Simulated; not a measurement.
hypothetical SiS₂ (2H-MoS2 type, space group P6_3/mmc)

```xyz
6
Lattice="3.2074 0.0000 0.0000 -1.6037 2.7777 0.0000 0.0000 0.0000 12.0342" Properties=species:S:1:pos:R:3 pbc="T T T"
Si     0.0000     1.8518     3.0085
Si     1.6037     0.9259     9.0256
S      0.0000     1.8518     7.5700
S      1.6037     0.9259     1.5529
S      1.6037     0.9259     4.4642
S      0.0000     1.8518    10.4813
```

The slice is a (0001) plane (indices of the conventional cell) through the point (0.667, 0.333, 0.371) (fractional), spanned by u = [110] and v = [1 -1 0] in vectors of this cell: u (3.21 Å) and v (5.56 Å, at 90° to u). It covers one period; positions are fractions (u, v).

Computed with PBEsol (plane waves to 420 eV, PAW, scalar-relativistic). k mesh 17×17×4. Inside the PAW spheres the values are not all-electron values, and peaks at nuclei hang on which shells count as valence. SiS2 was placed on the 2H-MoS2 prototype; in this space group it isn't among the measured cells at hand, so it is a hypothetical phase, unless it forms under other conditions; the measured ambient cells at hand have space group No. 72. SiS2 was relaxed with its symmetry unable to fall.

Q: Predict the map of the electron localisation function (ELF) on the slice.

A: 
```
|xxxxxx##@@@@##==..  ..==##@@@@##xxxx|
|xxxxxx%%@@%%##--..  ..--##%%@@%%xxxx|
|%%%%%%@@@@%%**::      ::**%%@@@@%%%%|
|@@@@@@@@%%##==..      ..==##%%@@@@@@|
|@@@@@@%%##==::          ::==##%%@@@@|
|@@%%%%**==::..          ..::==**%%%%|
|****++--::..              ..::--++**|
|----::....  ....::::::....  ....::--|
|..........::--==++++++==--::........|
|    ....--==**##%%%%%%##**==--....  |
|  ....--++##%%@@@@@@@@@@%%##++--....|
|....--++##@@@@@@@@@@@@@@@@@@##++--..|
|....==##@@@@@@@@######@@@@@@@@##==..|
|..::==##@@@@@@xxxxxxxxxx@@@@@@##==::|
|..::++%%@@@@%%xxxxxxxxxx%%@@@@%%++::|
|  ..++%%@@@@##xxxxxxxxxx##@@@@%%++..|
|  ..==##@@@@##xxxxxxxxxx##@@@@##==..|
|  ..--##%%@@%%xxxxxxxxxx%%@@%%##--..|
|    ::**%%@@@@%%%%%%%%%%@@@@%%**::  |
|    ..==##%%@@@@@@@@@@@@@@%%##==..  |
|      ::==##%%@@@@@@@@@@%%##==::    |
|      ..::==**%%%%@@%%%%**==::..    |
|        ..::--++******++--::..      |
|::::....  ....::------::....  ....::|
|++++==--::..................::--==++|
|%%%%##**==--....      ....--==**##%%|
|@@@@@@%%##++--....  ....--++##%%@@@@|
|@@@@@@@@@@##++--......--++##@@@@@@@@|
|####@@@@@@@@##==......==##@@@@@@@@##|
|xxxxxx@@@@@@##==::..::==##@@@@@@xxxx|
|xxxxxx%%@@@@%%++::..::++%%@@@@%%xxxx|
|xxxxxx##@@@@%%++..  ..++%%@@@@##xxxx|
```
Scale: ten equal steps from 0.04 (start of ' ') to 0.85 (end of '@'), in the order ' .:-=+*#%@'. Values: electron localisation function (ELF). The map has 18 points along u (two characters each, u = 0 at the left) and 32 along v (v = 0 in the bottom row). Points within 0.5 Å of a nucleus are blanked (x), as the pseudised field means little there.
